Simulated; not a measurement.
A run. Input:

Input:
```yaml
crystal:
  lattice:
    - [6.9911686675, 2.1318712126, 0.0]
    - [-6.9911686675, 2.1318712126, 0.0]
    - [-5.9741829394, 0.0, 7.3009795303]
  atoms:
    - { symbol: Sb, position: [0.1316765572, 0.8683234428, 0.756737684] }
    - { symbol: Sb, position: [0.8683234428, 0.1316765572, 0.243262316] }
    - { symbol: Te, position: [0.1776810537, 0.8223189463, 0.0957828032] }
    - { symbol: Te, position: [0.8223189463, 0.1776810537, 0.9042171968] }
    - { symbol: I, position: [0.4204788927, 0.5795211073, 0.6362467031] }
    - { symbol: I, position: [0.5795211073, 0.4204788927, 0.3637532969] }
kpoints:
  mp_grid: { grid: [7, 7, 4] }
hamiltonian:
  xc: r2scan
  dispersion: d4
  pseudopotentials: { kind: paw }
scf:
  occupations: { method: fixed }
checkpoint: { read: static.run }
output: { write_density: true, elf: true, volumetric_format: npy }
basis: { fft_grid_basis: typed }
```

Output (shortened):

```
Pseudopotential: Sb, paw, valence charge 15
Pseudopotential: Te, paw, valence charge 16
Pseudopotential: I, paw, valence charge 17
Functional definition: r2SCAN
Crystal: 6 atoms, lattice volume = 217.632 Å³
Basis set: ecut = 500 eV, 5537 PW (Γ), exchange–correlation on 216×216×288 points (64 copies of the dense FFT grid, shifted against one another)
Bands: 58, of which v1, the nominal top of the filled ones, is band 48 counted from 1 (47 counted from 0)
Symmetry: 4 space group operations
Space group: C2/m (ITA 12), of the structure as read, at distance tolerance 6.0e-5 Å
k-points: 60 of 196
Stability of the state it starts from, as read at its close in the unpolarized treatment …
iter 1 solved again at ethr=9.28e-7 eV; its pass at ethr=3.10e-3 eV (dr2=8.91e-4 eV) is discarded
SCF iter   1: F=—  HF=-42046.379881 eV  |F-HF|=—  |Δ(HF+E_count)|=         —  Δρ=9.14e-7  dr2=2.60e-9  dr2_τ=1.85e-10  ethr=9.28e-7  ⟨swp⟩=3.0  Hψ=20592  notcnv=0  defer=480
preconditioner: auto → Resta (q_TF=auto, 2.380 Å⁻¹)
SCF iter   2: F=—  HF=-42046.379924 eV  |F-HF|=—  |Δ(HF+E_count)|=   4.24e-5  Δρ=4.73e-7  dr2=8.48e-10  dr2_τ=1.83e-10  ethr=2.71e-12  ⟨swp⟩=18.2  Hψ=23716  notcnv=0
SCF iter   3: F=-42046.379924 eV  HF=-42046.379924 eV  |F-HF|=2.18e-10  |Δ(HF+E_count)|=  3.64e-11  Δρ=2.93e-7  dr2=3.01e-10  dr2_τ=2.15e-11  ethr=1.00e-12  ⟨swp⟩=1.0  Hψ=6974  notcnv=0
SCF 1 converged in 3 iterations: F = -42046.379924 eV  dr2 = 3.01e-10
SCF converged after 3 iterations
Free energy (F): -42046.379924 eV
Harris-Foulkes:  -42046.379924 eV  (|F-HF|=2.18e-10)
Internal energy: -42046.379924 eV  (E = F + TS)
E sigma→0 (E₀):  -42046.379924 eV
Fermi energy:    6.825413 eV
--- Per-component energies (eV) ---
  E_band       = -1774.067070
  E_kinetic    = 1146.785944
  E_local      = -10341.681387  (includes V_loc(G=0)·N_el)
  E_nonlocal   = -78.978604
  E_hartree    = 5402.667082
  E_xc         = -725.202811
  E_vxc        = -705.601312  (∫ρ·V_xc dr)
  E_paw        = -28249.829923  (= ΣΔE_a)
  E_vpaw       = -2643.603725  (= ΣTr[D̂ρ^β])
  E_aug_tail   = -0.000139  (compensation charges beyond the density's cutoff)
  E_vtau       = 43.677965  (kinetic-family band-sum trace: ∫τ·v_τ [+ j·A + Jᵃ·Aᵃ] dr)
  E_ewald      = -9201.008620
  E_disp       = -0.859357  (pairwise vdW)
  E_core_change = 1.727891  (= ΣΔE_core)
  E_smearing   =  0.000000  (= −TS)
  E_closure    = 0.000000  (closes the sum)
  Σ components = -42046.379924   (vs F -42046.379924, Δ=0.00e0)
  [band-id]    e_kinetic+e_local+e_nonlocal+2·e_hartree+e_vxc+e_vpaw+e_augmentation_tail+e_vtau = -1774.067093   (vs E_band -1774.067070, Δ=-2.31e-5)
--- Band table (eV; the first three rows and the last of 60) ---
  k-point 0: bands = ["-38.4022", "-38.4021", "-38.4016", "-38.4013", "-38.3558", "-38.3557", "-38.3337", "-38.3337", "-38.3249", "-38.3247", "-30.5167", "-30.5165", "-30.4958", "-30.4950", "-30.4763", "-30.4749", "-30.4280", "-30.4268", "-30.4207", …
  k-point 1: bands = ["-38.4022", "-38.4021", "-38.4016", "-38.4013", "-38.3558", "-38.3557", "-38.3337", "-38.3337", "-38.3248", "-38.3247", "-30.5167", "-30.5165", "-30.4958", "-30.4950", "-30.4763", "-30.4749", "-30.4280", "-30.4268", "-30.4207", …
  k-point 2: bands = ["-38.4022", "-38.4021", "-38.4016", "-38.4013", "-38.3558", "-38.3557", "-38.3337", "-38.3337", "-38.3249", "-38.3247", "-30.5167", "-30.5165", "-30.4958", "-30.4950", "-30.4763", "-30.4749", "-30.4280", "-30.4268", "-30.4207", …
  k-point 59: bands = ["-38.4022", "-38.4021", "-38.4016", "-38.4013", "-38.3558", "-38.3556", "-38.3337", "-38.3337", "-38.3248", "-38.3248", "-30.5169", "-30.5162", "-30.4958", "-30.4950", "-30.4766", "-30.4746", "-30.4283", "-30.4265", "-30.4212", …
```

Cost: about 80 core-seconds (a rough figure) on shared cores.

The first step of the workflow began from a Materials Project structure, measured or hypothetical; the Crystallography Open Database files this formula in space group No. 12, but the cells were not matched. Whether it is the stable phase at ambient conditions was not checked. Symmetry was held in the r²SCAN+D4 relaxation; its stability against distortions is not shown here. Scalar-relativistic: spin–orbit coupling is off unless named, which matters more the heavier the elements.

Potentials: the later of the program's two PAW sets.

The program is a plane-wave DFT code.
